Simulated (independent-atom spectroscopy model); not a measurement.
Ion backscattering of V₄Co₂N

Material: V₄Co₂N, density 7.048 g/cm³ (from a DFT-relaxed cell). Calculated for a thin film: kinematic factor at the mean atomic weight, Rutherford cross section in the laboratory frame with L'Ecuyer screening, area = atoms × cross section. Energy loss, isotope splitting and nuclear resonances are left out, resolution is ideal, and atoms about as light as the ion give no peak.

Conditions: 2 MeV ⁷Li ions, scattering angle 160°.

```tsv
energy (keV)	assignment	relative intensity	kinematic factor	cross section (b/sr)
235	N	1.4	0.1175	0.0877
1168	V	100.0	0.5840	1.57
1257	Co	69.5	0.6287	2.19
```

Q: How do the shares of the listed intensity compare with the atomic fractions?

A: V: 58.5 % of the intensity, 57.1 % of the atoms; Co: 40.7 % of the intensity, 28.6 % of the atoms; N: 0.8 % of the intensity, 14.3 % of the atoms. The Rutherford cross section grows roughly as Z².
